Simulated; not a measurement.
Phonons of a relaxed structure of SnSe by density-functional perturbation theory (low response-accuracy setting, no LO–TO term) at Γ and zone-boundary points with q components 0 or ½ of the primitive reciprocal vectors. Calculation: PBE (plane waves to 420 eV, PAW, scalar-relativistic). Γ-centred k-mesh 4×6×6, Fermi–Dirac smearing 0.05 eV. The values are rounded to 5 cm⁻¹; in metals and narrow-gap cells they move by 10 % and more with mesh and smearing.

```
SnSe
1.0
   11.78142     0.00000     0.00000
    0.00000     4.20182     0.00000
    0.00000     0.00000     4.57755
Sn Se
4 4
Cartesian
  1.42620   1.05045   0.53231
  4.46451   3.15136   2.82109
 10.35522   3.15136   4.04524
  7.31691   1.05045   1.75646
 10.06941   1.05045   2.18565
  7.60273   3.15136   4.47442
  1.71201   3.15136   2.39190
  4.17870   1.05045   0.10312
```

Space group Pnma (No. 62), AFLOW prototype AB_oP8_62_c_c (B29, as in SnS).

**Question.** Are there soft modes? Where, and how strong?

**Answer.** No instability shows at these points (nothing beyond 15i cm⁻¹, the threshold used here). Other wavevectors were not sampled, so this does not prove stability.

**Question.** Give the phonon wavenumbers.

**Answer.** 
```json
[
 {"q": "Γ", "wavenumbers (cm⁻¹; i marks imaginary)": "0 (×3), 25, 30, 45, 50 (×2), 55, 60, 70 (×2), 100, 110, 120, 125, 130 (×2), 135, 140 (×3), 145, 180"},
 {"q": "X (½, 0, 0)", "wavenumbers (cm⁻¹; i marks imaginary)": "20 (×4), 30 (×2), 50 (×2), 65 (×4), 105 (×2), 125 (×2), 130 (×2), 140 (×2), 145 (×2), 180 (×2)"},
 {"q": "Y (0, ½, 0)", "wavenumbers (cm⁻¹; i marks imaginary)": "45 (×2), 50 (×2), 65 (×4), 80 (×2), 85 (×2), 135 (×4), 140 (×2), 150 (×2), 160 (×4)"},
 {"q": "S (½, ½, 0)", "wavenumbers (cm⁻¹; i marks imaginary)": "45 (×4), 65 (×4), 85 (×4), 135 (×4), 145 (×4), 160 (×4)"}
]
```

No spin polarisation in the result.
